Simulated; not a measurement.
CdTeO$_{3}$ in space group P2_1/c (No. 14; Pearson symbol mP40), DFT-PBE with PAW potentials, all energies at zero smearing, with the estimated change up to a 700 eV cutoff added, with one set of potentials and settings (totals compare only within such a set). Cell of 40 atoms (8 Cd, 8 Te, 24 O): -135478.034 eV.

```tsv
element	reference phase	E (eV/atom)
Cd	P6_3/mmc, 2 atoms in the cell	-8254.4547
Te	P3_221, 3 atoms in the cell	-6979.9590
O	C2/m, 4 atoms in the cell, spin-polarised	-565.0000
```

Formation energy per atom, worked out: (-135478.034 − 8×(-8254.4547) − 8×(-6979.9590) − 24×(-565.0000))/40 = -1.068 eV/atom (-103 kJ per mol of atoms), at 0 K, without zero-point energy or fitted corrections.

The first step of the workflow began from a Materials Project structure, measured or hypothetical; the Crystallography Open Database copy checked does not list it. COD files the formula under space group No. 62. Whether it is the stable phase at ambient conditions was not checked. The cell was relaxed with PBE under the symmetry of its start; whether a distortion lowers the energy is not shown. The references are the lowest solids computed at this level, not always the standard phases (solids in place of the gases). Scalar-relativistic: spin–orbit coupling is off unless named, which matters more the heavier the elements.

Potentials: the later of the program's two PAW sets.
